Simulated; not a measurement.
Formation energies at 0 K from the unnamed program at the PBE level (PAW), against the elements in the same set-up, with no fitted corrections:

```csv
phase,ΔH_f (eV/atom)
"CrGe2, I4/mcm (Ge on 8h, Cr on 4a)",0.008
"Co2Ge, P6_3/mmc (Ge on 2c, Co on 2a, Co on 2d)",-0.074
"Co3Ge2, P-6m2 (Co on 2i, Co on 1b, Ge on 1a, Ge on 1d)",-0.096
"Cr2Co, cubic Laves (MgCu2 type)",0.286
"Cr2Ge, P4/nmm (Cr on 2a, Cr on 2c, Ge on 2c)",0.143
"CrCoGe, P6_3/mmc (Ge on 2d, Co on 2c, Cr on 2a)",-0.117
```

**Question.** Is CrCoGe, P6_3/mmc (Ge on 2d, Co on 2c, Cr on 2a) stable against these phases and the elements?

**Answer.** The lowest competing mixture is 0.56 Co3Ge2 + 0.33 Cr + 0.11 Ge (fractions of atoms) at -0.053 eV/atom, so it lies 64 meV/atom below it and is stable within this set. Known compounds such as CoGe, CoGe2 and Cr3Ge are not in the table and could change the result.

Spin orders computed, not proven ground states: CrCoGe, P6_3/mmc (Ge on 2d, Co on 2c, Cr on 2a) antiferromagnetic; Co3Ge2, P-6m2 (Co on 2i, Co on 1b, Ge on 1a, Ge on 1d) ferromagnetic; Cr2Co, cubic Laves (MgCu2 type) ferromagnetic; Cr2Ge, P4/nmm (Cr on 2a, Cr on 2c, Ge on 2c) ferrimagnetic. Constructed cells (a structure type filled with these elements, in neither database checked): CrGe2, I4/mcm (Ge on 8h, Cr on 4a); Cr2Ge, P4/nmm (Cr on 2a, Cr on 2c, Ge on 2c). Built on a structure type that need not be the filed one of that space group: Co2Ge, P6_3/mmc (Ge on 2c, Co on 2a, Co on 2d). Standing as an ambient phase not checked: CrCoGe, P6_3/mmc (Ge on 2d, Co on 2c, Cr on 2a); Co2Ge, P6_3/mmc (Ge on 2c, Co on 2a, Co on 2d); Co3Ge2, P-6m2 (Co on 2i, Co on 1b, Ge on 1a, Ge on 1d); Cr2Co, cubic Laves (MgCu2 type). Began spin-polarised and lost the moments: CrGe2, I4/mcm (Ge on 8h, Cr on 4a). Weakly ferromagnetic, with about 0.34 μB per six-atom cell: Co2Ge, P6_3/mmc (Ge on 2c, Co on 2a, Co on 2d). All cells were relaxed under the symmetry of their starts (and spin orders); stability against distortions was not tested throughout. Cells of antiferromagnets are given as chemical subcells. Scalar-relativistic: spin–orbit coupling is off unless named, which matters more the heavier the elements.

Potentials: the later of the program's two PAW sets.

Formation energies count from the lowest solids of the elements computed at the same level, not from gases.
